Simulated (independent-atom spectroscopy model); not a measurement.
## Li₂Co₂Si₂O₇: ion backscattering

Material: Li₂Co₂Si₂O₇, density 3.118 g/cm³ (from a DFT-relaxed cell). Calculated for a thin film: kinematic factor at the mean atomic weight, Rutherford cross section in the laboratory frame with L'Ecuyer screening, area = atoms × cross section. Energy loss, isotope splitting and nuclear resonances are left out, resolution is ideal, and atoms about as light as the ion give no peak.

Conditions: 1.5 MeV ⁴He ions, scattering angle 165°.

```tsv
energy (keV)	assignment	relative intensity	kinematic factor	cross section (b/sr)
112	Li	0.57	0.0750	0.00977
549	O	27.5	0.3659	0.134
853	Si	26.2	0.5688	0.448
1148	Co	100.0	0.7653	1.71
```

Question: How do the shares of the listed intensity compare with the atomic fractions?

Answer: Co: 64.8 % of the intensity, 15.4 % of the atoms; O: 17.8 % of the intensity, 53.8 % of the atoms; Si: 17.0 % of the intensity, 15.4 % of the atoms; Li: 0.4 % of the intensity, 15.4 % of the atoms. The Rutherford cross section grows roughly as Z².
